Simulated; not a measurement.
Two states of GdIr2

```yaml
crystal:
  lattice:
    - [3.55025, 3.55025, 0.00000]
    - [-3.55025, 3.55025, 0.00000]
    - [1.77513, 1.77513, -4.32390]
  atoms:
    - { symbol: Gd, position: [0.00000, 0.00000, 0.00000] }
    - { symbol: Gd, position: [0.50000, 0.50000, 0.00000] }
    - { symbol: Ir, position: [0.33300, 0.00000, 0.33400] }
    - { symbol: Ir, position: [0.83300, 0.50000, 0.33400] }
    - { symbol: Ir, position: [0.16700, 0.50000, 0.66600] }
    - { symbol: Ir, position: [0.66700, 0.00000, 0.66600] }
```

The numbers come from plane-wave PAW DFT: PBE, 420 eV, 5×4×5 Γ-centred k points, fermi-dirac occupations (width 0.1 eV). Nothing was relaxed.

State A: Gd1 up, Gd2 up (collinear spin). State B: Gd1 up, Gd2 down (collinear spin).

Task: Which state is lower, and how do they differ?

Result: They are level within 1 meV an atom.

```json
{"state": "A", "free energy (meV/atom)": "0.0", "largest moment in a small sphere (μB)": "6.89", "net moment (μB/cell)": "13.47", "gap on mesh (eV)": "metal", "pressure (GPa)": "4.8", "largest force (eV/Å)": "0.45"}
{"state": "B", "free energy (meV/atom)": "0.9", "largest moment in a small sphere (μB)": "6.88", "net moment (μB/cell)": "0.00", "gap on mesh (eV)": "metal", "pressure (GPa)": "4.7", "largest force (eV/Å)": "0.46"}
```

Origin: a known structure type with other elements, at an estimated volume, so it need not be a known compound. Caveats: the k mesh is coarse if the cell is a metal; f shells without a U or exact exchange are poorly placed.

Time and hardware: of two timed runs behind this (inputs of 6 atoms), the shorter took 1.7 min of wall time and the longer 2.4 min, on one thread (processor not recorded). The program was a development build.
